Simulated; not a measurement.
TlF, one geometry under several settings

The cell: TlF in a typed cell, space group I4mm, 2 atoms, 20.80 Å³ an atom.

Lattice in Å, fractional positions:
```yaml
crystal:
  lattice:
    - [0.00000, 2.75000, 2.75000]
    - [2.75000, 0.00000, 2.75000]
    - [2.75000, 2.75000, 0.00000]
  atoms:
    - { symbol: Tl, position: [0.00000, 0.00000, 0.00000] }
    - { symbol: F, position: [0.38182, 0.38182, 0.61818] }
```

Method: PBE, scalar-relativistic, point nuclei, basis target 0.25 meV an atom; all-electron full-potential LAPW. Sampling: 3×3×3 Γ-centred k-points, Fermi–Dirac smearing of 0.05 eV. No spin polarisation. This is a sparse mesh, and the values belong to it. Sphere radii are typed in some runs and not in others. Atoms are numbered as listed.

(1) Predict forces, stress and pressure.

(2) Switch to Dirac core shells (Tl 2p 3d 3p) and a basis target of 0.025 meV, geometry and mesh held. What moves?

## Answers

(1) 
Forces in eV/Å:
```
Tl1  0.000  0.000 -2.511
F2   0.000  0.000  2.511
```

Pressure 11.18 GPa; stress xx yy zz yz xz xy (GPa, compression positive): 4.81 4.81 23.94 0.00 0.00 0.00.

(2) The pressure goes from 11.18 to 11.20 GPa (+0.016), and the forces change by 0.003 eV/Å (r.m.s. over the atoms).

Cost: of two timed runs behind this (PBE single point; inputs of 2 atoms), the shorter took 8 s of wall time and the longer 41 s, on one thread (processor not recorded). Launch command: `dft run in.yaml --backend cpu --pin off --plain --threads 1 --events-out e.ndjson --runs-dir o`. The hosts were shared, so the times are rough. The program was a development build.
